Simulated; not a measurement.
Given:

SmCrO$_{3}$:
```yaml
crystal:
  lattice:
    - [3.79172, 0.00000, 0.00000]
    - [0.00000, 3.79172, 0.00000]
    - [0.00000, 0.00000, 3.79172]
  atoms:
    - { symbol: Cr, position: [0.50000, 0.50000, 0.50000] }
    - { symbol: Sm, position: [0.00000, 0.00000, 0.00000] }
    - { symbol: O, position: [0.50000, 0.50000, 0.00000] }
    - { symbol: O, position: [0.00000, 0.50000, 0.50000] }
    - { symbol: O, position: [0.50000, 0.00000, 0.50000] }
```
The run is spin-polarised, in the one order tried: ferromagnetic.

This is the PBEsol-relaxed structure.

**Question.** All from PBEsol (plane waves, PAW), unless another level is named. Predict the Bader charges.

**Answer.** Cr +1.84, Sm +1.81, O -1.22 e.

Space group Pm-3m (cubic perovskite). The workflow started from an entry of the Crystallography Open Database (COD). Its standing as an ambient phase is unchecked. The cell was relaxed with PBEsol under the symmetry of its start; its stability against distortions is not shown here. Spin order of the final state: ferromagnetic, the only order run, not a proven ground state. The 4f shell is in the valence, and the state reached may lie above the lowest one. No Hubbard U is applied. Scalar-relativistic: spin–orbit coupling is off unless named, which matters more the heavier the elements.

Potentials: the later of the program's two PAW sets.
